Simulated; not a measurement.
Starting cell, InI (space group Cmcm):

```xyz
4
Lattice="2.4390 -6.4416 0.0000 2.4390 6.4416 0.0000 0.0000 0.0000 4.8173" Properties=species:S:1:pos:R:3 pbc="T T T"
In     2.4390     1.3319     3.6129
In     2.4390    -1.3319     1.2043
I      2.4390     4.5507     3.6129
I      2.4390    -4.5507     1.2043
```

In this cell atom 2 (In, nearest neighbour I at 3.219 Å; its periodic images, 4.8 Å or more away, move with it) is moved by s along Cartesian x, unit vector (1.000, 0.000, 0.000); all other atoms and the cell stay fixed.

Computed with r2SCAN (plane waves to 500 eV, PAW, scalar-relativistic). k mesh 6×6×6 (Γ-centred), Fermi-Dirac smearing 0.05 eV. Energies are smeared free energies. InI was relaxed with its symmetry unable to fall. Spin-orbit coupling is left out, though I is heavy. ΔE is measured from the undisplaced structure.

```json
[
 {"s (Å)": "-0.320", "ΔE (meV/cell)": "withheld"},
 {"s (Å)": "-0.256", "ΔE (meV/cell)": "10.6"},
 {"s (Å)": "-0.192", "ΔE (meV/cell)": "5.4"},
 {"s (Å)": "-0.128", "ΔE (meV/cell)": "2.2"},
 {"s (Å)": "-0.064", "ΔE (meV/cell)": "0.5"},
 {"s (Å)": "0.000", "ΔE (meV/cell)": "0.0"},
 {"s (Å)": "0.064", "ΔE (meV/cell)": "0.5"},
 {"s (Å)": "0.128", "ΔE (meV/cell)": "2.2"},
 {"s (Å)": "0.192", "ΔE (meV/cell)": "5.4"},
 {"s (Å)": "0.256", "ΔE (meV/cell)": "10.6"},
 {"s (Å)": "0.320", "ΔE (meV/cell)": "withheld"}
]
```

Problem. Fit an even polynomial form (powers 2, 4) to the given rows and predict ΔE at s = -0.320.

Solution. Least squares on the 9 given rows: ΔE = (125.9)·s² + (547.2)·s⁴, in meV/cell with s in Å; root-mean-square residual 0.01 meV/cell. At -0.320 the fit gives 18.6 meV/cell; the calculation gives 18.5 meV/cell, so the extrapolation is off by 0.1 (+0.5 %). The quadratic term alone would give 12.9 meV/cell.

(For displaced atoms, the force is minus the slope of the energy, and its curvature is a force constant, which sets phonon frequencies.)
